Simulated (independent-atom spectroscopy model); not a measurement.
X-ray reflectivity of InSb / Sn / Si₃N₄ / Ni / Si

Model calculation of the specular X-ray reflectivity by Parratt recursion with Névot-Croce roughness and Henke factors; no beam divergence or background; θ is the grazing angle of incidence, not 2θ. Photon energy 8047.8 eV; layers from the top.

```csv
layer,density (g/cm³),thickness (nm),roughness of its top (nm)
InSb,5.17,6.07,0.2
Sn,6.83,53.6,0.67
Si₃N₄,3.15,3.74,0.51
Ni,8.56,12.5,0.37
Si,2.33,substrate,0.71
```

(θ (°), log₁₀ R): (0.060, -0.02), (0.070, -0.02), (0.080, -0.02), (0.090, -0.03), (0.100, -0.03), (0.110, -0.03), (0.120, -0.04), (0.130, -0.04), (0.140, -0.05), (0.150, -0.05), (0.160, -0.05), (0.170, -0.06), (0.180, -0.06), (0.190, -0.07), (0.200, -0.07), (0.210, -0.08), (0.220, -0.09), (0.230, -0.09), (0.240, -0.10), (0.250, -0.11), (0.260, -0.12), (0.270, -0.13), (0.280, -0.15), (0.290, -0.17), (0.300, -0.19), (0.310, -0.22), (0.320, -0.26), (0.330, -0.32), (0.340, -0.42), (0.350, -0.57), (0.360, -0.76), (0.370, -0.91), (0.380, -1.17), (0.390, -1.38), (0.400, -1.26), (0.410, -1.53), (0.420, -2.34), (0.430, -1.63), (0.440, -1.50), (0.450, -1.99), (0.460, -3.15), (0.470, -1.87), (0.480, -1.73), (0.490, -2.07), (0.500, -2.92), (0.510, -2.45), (0.520, -2.15), (0.530, -2.11), (0.540, -2.11), (0.550, -2.18)

The reflectivity stays below one half from 0.33° on. Away from its ends the grid shows 4 minima deeper than 0.02 in log₁₀ R, and log₁₀ R is -2.2 at 0.55°.
